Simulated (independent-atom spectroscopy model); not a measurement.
Ion backscattering of ScV₅Ge₅

Material: ScV₅Ge₅, density 6.734 g/cm³ (from a DFT-relaxed cell). Calculated for a thin film: kinematic factor at the mean atomic weight, Rutherford cross section in the laboratory frame with L'Ecuyer screening, area = atoms × cross section. Energy loss, isotope splitting and nuclear resonances are left out, resolution is ideal, and atoms about as light as the ion give no peak.

Conditions: 2 MeV ⁴He ions, scattering angle 120°.

| energy (keV) | assignment | relative intensity | kinematic factor | cross section (b/sr) |
| --- | --- | --- | --- | --- |
| 1530 | Sc | 8.6 | 0.7650 | 1.00 |
| 1579 | V | 51.6 | 0.7896 | 1.21 |
| 1695 | Ge | 100.0 | 0.8475 | 2.34 |
